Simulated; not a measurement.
NaInSe2 in space group R-3m (No. 166; Na on 3b, Se on 6c, In on 3a), plane-wave PAW PBE. The conduction-band minimum lies at Γ, with 1 equivalent valley. Second derivatives d²E/dk² of the lowest band at one valley (eV·Å²), along Cartesian directions:

```json
[
 {"direction": "[100]", "d²E/dk²": "74.84"},
 {"direction": "[010]", "d²E/dk²": "74.84"},
 {"direction": "[001]", "d²E/dk²": "55.85"},
 {"direction": "[110]", "d²E/dk²": "74.84"},
 {"direction": "[101]", "d²E/dk²": "65.39"},
 {"direction": "[011]", "d²E/dk²": "65.37"}
]
```

Task: Find the principal effective masses, the density-of-states mass and the conductivity mass.

Result: Off-diagonal terms follow from H_xy = H[110] − (H_xx + H_yy)/2, and m*/mₑ = 7.620 eV·Å² over each eigenvalue: 0.10, 0.10, 0.14. One valley's DOS mass (m₁m₂m₃)^(1/3) = 0.11, conductivity mass 3/(Σ 1/mᵢ) = 0.11 mₑ.

Task: What effective density of states Nc follows at 300 K for parabolic valleys?

Result: Nc = 2.509e19 × 1 × (0.11)^(3/2) ≈ 9.2e17 cm⁻³.

The workflow started from an entry of the Crystallography Open Database (COD). Its standing as an ambient phase is unchecked. Symmetry was held in the PBE relaxation; whether a distortion lowers the energy is not shown. Spin–orbit coupling is left out wherever it is not named.

Potentials: the later of the program's two PAW sets.

Edges and masses are those of Kohn–Sham bands, whose gap is no quasiparticle gap.
